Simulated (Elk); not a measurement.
An Elk run on YGa with settings drawn from a wide range, so not all are converged; totals and levels move with the basis, and no second program has checked them. Computed with DFT, LDA (Perdew-Zunger), all-electron APW+lo, Dirac cores, scalar-relativistic bands with second-variational spin-orbit coupling in Elk 11.2.3 with local patches. Elk's input is in atomic units.

Command: `OMP_NUM_THREADS=1 elk` The run took 0.02 s on 1 thread of Intel(R) Xeon(R) Platinum 8375C CPU @ 2.90GHz (Ice Lake), with other jobs on the host, peak memory 0.03 GiB.

```
tasks
  0
  110
  115
  10
  21

xctype
  2

rgkmax
  8.5

gmaxvr
  12

lmaxapw
  6

lmaxo
  6

lmaxi
  3

nrmtscf
  2.5

nempty
  12

epspot
  1e-06

epsengy
  1e-05

maxscl
  60

swidth
  0.004

stype
  1

lradstp
  2

mixtype
  3

hmaxvr
  6

nxlo
  1

tforce
  .false.

lorbcnd
  .true.

spinorb
  .true.

sppath
  './'

avec
  4.17042705413 -10.52785630123 0.00000000000
  4.17042705413 10.52785630123 0.00000000000
  0.00000000000 0.00000000000 7.89686164179

atoms
  2
  'Y.in'
  2
  0.862000000000 0.138000000000 0.250000000000   0.000 0.000 0.000
  0.138000000000 0.862000000000 0.750000000000   0.000 0.000 0.000
  'Ga.in'
  2
  0.583000000000 0.417000000000 0.250000000000   0.000 0.000 0.000
  0.417000000000 0.583000000000 0.750000000000   0.000 0.000 0.000

ngridk
  8 8 8

wplot
  120 100 1
  -0.55 0.3

plot1d
  9 30
  0.0000000000 0.0000000000 0.0000000000
  -0.5000000000 0.5000000000 0.0000000000
  -0.2892302585 0.7107697415 0.0000000000
  0.2892302585 0.2892302585 0.0000000000
  0.0000000000 0.0000000000 0.0000000000
  0.0000000000 0.0000000000 0.5000000000
  0.2892302585 0.2892302585 0.5000000000
  -0.2892302585 0.7107697415 0.5000000000
  -0.5000000000 0.5000000000 0.5000000000
```

Muffin-tin radii in the species files: Y 2.43, Ga 2.25 bohr.

The cell comes from COD entry 2310244, which wasn't checked; take it as a given geometry. The listed cell was then made from it by scaling, straining or moving an atom.

**Question.** What does the run give?

**Answer.** It refused before any iteration.
```
Error(init0): requested spin-polarised run with spin-unpolarised
 exchange-correlation functional
```
